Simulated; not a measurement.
NaCl (anti-NiAs type, with Cl on the Ni site and Na on the As site; space group No. 194), a = b = 3.8571 Å, c = 6.9853 Å, α = β = 90.00°, γ = 120.00°.

This is the PBEsol-relaxed structure.

Problem. All from DFT-PBEsol with PAW potentials, unless another level is named. Predict the static dielectric constant ε0 (ions relaxed, cell fixed).

Solution. 6.62 (xx = yy), 6.80 (zz).

Problem. Give the electronic dielectric constant ε∞ (DFPT).

Solution. 2.53 (xx = yy), 2.59 (zz).

Space group P6_3/mmc (anti-NiAs type). The workflow started from a Materials Project entry (that database holds measured and hypothetical structures alike); the Crystallography Open Database copy checked does not list it. It is not the phase usual at ambient conditions (space group No. 225). Symmetry was held in the PBEsol relaxation; phonons on a q-mesh show no instability.

Potentials: the later of the program's two PAW sets.
